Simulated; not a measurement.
Tl (dhcp (α-La type)), relaxed with PBE+D3(BJ) (plane waves, PAW): a = b = 3.4694 Å, c = 11.2749 Å, α = β = 90.00°, γ = 120.00°.

Problem. The same phase is relaxed and computed with PBEsol in the same code. What is the cell now?

Solution. a = b = 3.434 Å, c = 11.127 Å, α = β = 90.00°, γ = 120.00°.

Not the usual ambient phase: Tl, dhcp (α-La type). All cells were relaxed under the symmetry of their starts (and spin orders); stability against distortions was not tested throughout. Spin–orbit coupling is left out wherever it is not named.

Potentials: the later of the program's two PAW sets.

The program is a plane-wave DFT code.
